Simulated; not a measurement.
With plane-wave PAW PBE, YSi₂Pd₂ in the tetragonal phase (I4/mmm; Y on 2a, Si on 4e, Pd on 4d) relaxes to a = 4.153 Å, c = 9.983 Å. Against the elements it lies at -0.95 eV/atom, with no fitted shifts.

Electronic character: metallic (no gap).

The workflow started from a Materials Project entry (that database holds measured and hypothetical structures alike); the Crystallography Open Database files this formula in space group No. 139, but the cells were not matched. Whether it is the stable phase at ambient conditions was not checked. The cell was relaxed with PBE under the symmetry of its start; its stability against distortions is not shown here. The run is not spin-polarised. The references are the lowest solids computed at this level, not always the standard phases. Spin–orbit coupling is left out wherever it is not named.

Potentials: the earlier of the program's two PAW sets.
